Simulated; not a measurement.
TaW:
```cif
data_Ta2W2
_chemical_formula_sum 'Ta2 W2'
_space_group_name_H-M_alt 'P 1'
_space_group_IT_number 1
_cell_length_a 5.63869
_cell_length_b 5.63869
_cell_length_c 4.71939
_cell_angle_alpha 90.000
_cell_angle_beta 90.000
_cell_angle_gamma 153.104
loop_
_space_group_symop_operation_xyz
  'x, y, z'
loop_
_atom_site_label
_atom_site_type_symbol
_atom_site_fract_x
_atom_site_fract_y
_atom_site_fract_z
_atom_site_occupancy
Ta1 Ta 0.67769 0.32231 0.25000 1
W1 W 0.93253 0.06747 0.25000 1
Ta2 Ta 0.32231 0.67769 0.75000 1
W2 W 0.06747 0.93253 0.75000 1
```

Relaxed with PBEsol.

Problem. Which orbitals make up the states near the Fermi level at the PBEsol level (PAW)?

Solution. Within 0.5 eV of the Fermi level: Ta 5d 44 %, W 5d 42 %, outside the projected shells 6 %. Projections are on Löwdin-orthogonalised atomic valence shells; empty p or d shells of many metals are not among them.

Problem. Tabulate the density of states.

Solution. States/eV per cell of 4 atoms, in 0.25 eV bins, energy from the Fermi level.

```csv
E (eV),total,W 5d,Ta 5d,W 6s
-7.85,0.24,0.00,0.00,0.11
-7.60,0.28,0.00,0.00,0.13
-7.35,0.33,0.01,0.01,0.16
-7.10,0.39,0.01,0.01,0.19
-6.85,0.42,0.01,0.01,0.20
-6.60,0.50,0.02,0.02,0.23
-6.35,0.55,0.03,0.03,0.24
-6.10,0.65,0.05,0.05,0.27
-5.85,0.78,0.08,0.08,0.31
-5.60,0.98,0.15,0.13,0.36
-5.35,1.40,0.31,0.28,0.40
-5.10,2.01,0.58,0.49,0.43
-4.85,3.81,1.62,1.05,0.46
-4.60,3.51,1.40,1.15,0.45
-4.35,2.81,1.26,0.83,0.29
-4.10,3.03,1.49,0.94,0.24
-3.85,3.94,1.97,1.35,0.29
-3.60,3.73,1.85,1.39,0.23
-3.35,3.11,1.55,1.24,0.11
-3.10,3.93,2.06,1.61,0.08
-2.85,4.97,2.60,2.10,0.08
-2.60,4.56,2.64,1.64,0.07
-2.35,3.66,2.07,1.31,0.08
-2.10,3.91,2.16,1.42,0.07
-1.85,4.10,2.33,1.41,0.08
-1.60,4.21,2.35,1.51,0.08
-1.35,5.20,2.38,2.39,0.12
-1.10,4.92,2.23,2.22,0.14
-0.85,4.10,1.74,1.91,0.14
-0.60,4.02,1.62,1.93,0.12
-0.35,3.89,1.66,1.75,0.12
-0.10,4.16,1.72,1.90,0.15
0.15,3.20,1.32,1.43,0.11
0.40,3.00,1.30,1.24,0.10
0.65,3.55,1.68,1.41,0.12
0.90,3.34,1.52,1.41,0.10
1.15,3.54,1.46,1.59,0.08
1.40,2.95,1.30,1.34,0.06
1.65,3.63,1.84,1.52,0.05
1.90,4.73,2.40,1.95,0.07
2.15,4.35,2.18,1.80,0.08
2.40,3.29,1.68,1.31,0.06
2.65,2.70,1.39,1.13,0.04
2.90,2.81,1.47,1.18,0.04
3.15,2.64,1.33,1.14,0.05
3.40,2.56,1.30,1.10,0.05
3.65,2.53,1.22,1.14,0.05
```

Space group Cmcm. The start of the workflow was typed in or built on a structure type; neither database checked (COD, Materials Project) lists it. Whether it is the stable phase at ambient conditions was not checked. Symmetry was held in the PBEsol relaxation; its stability against distortions is not shown here. The run is not spin-polarised. Its formation energy is positive at this level, so the cell may be metastable or incomplete. Spin–orbit coupling is left out wherever it is not named.

Potentials: the earlier of the program's two PAW sets. The files were generated under PBE; for other functionals the program regenerates the frozen cores, and for LDA and PBEsol the local potential too.
